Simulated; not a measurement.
## Is this In2As stable against decomposition?

Level of theory: DFT PBE, scalar-relativistic, plane waves, PAW. All cells share a 420 eV cutoff and Γ-centred k meshes spaced at most about 0.3 Å⁻¹ (about 0.25 or finer for metals, 2π included). No spin polarisation.

Energies over the elements count from the elements' standard structures at the same level, with no fitted energy shifts.

All energies are static (0 K, no zero-point motion). Weakly bound directions are ill-defined at this level, which has no dispersion term (In2As P-6m2). In In2As P-6m2 an odd number of electrons in the primitive cell allows no gap without spin; a larger cell or a magnetic state could open one. The reference form of As is held partly by dispersion forces, which this level lacks.

The competitors are the elements and 2 reference phases of this chemical system (from databases or known types: In3As, InAs), relaxed at the same level; other known phases may be missing.

The candidate was reached from: Te2Mo type (P-6m2).

```cif
data_structure
_symmetry_space_group_name_H-M 'P 1'
_symmetry_Int_Tables_number 1
_cell_length_a 3.3208
_cell_length_b 3.3208
_cell_length_c 13.4806
_cell_angle_alpha 90.000
_cell_angle_beta 90.000
_cell_angle_gamma 120.000
_cell_volume 128.74
loop_
_atom_site_label
_atom_site_type_symbol
_atom_site_fract_x
_atom_site_fract_y
_atom_site_fract_z
_atom_site_occupancy
In1 In 0.33333 0.66667 0.82197 1
In2 In 0.33333 0.66667 0.17803 1
As1 As 0.00000 0.00000 0.00000 1
```

**Question.** Is it stable, and against what?

**Answer.** Not stable. Its formation energy is 0.200 eV/atom. The lowest competing mixture at this composition is this:

```tsv
phase	space group	source	share of atoms	ΔE_f (eV/atom)
In	-	element	0.3333	-0.0017
InAs	F-43m (No. 216)	COD	0.6667	-0.244
```

The lowest database cell of In (-0.0017) lies slightly below the reference, hence the non-zero entry.

The mixture lies at -0.163 eV/atom, and the candidate lies 0.36 eV/atom above it. The candidate matches no cell in the subsets of the Crystallography Open Database and the Materials Project at hand. The margin is far too high for a likely synthesis.
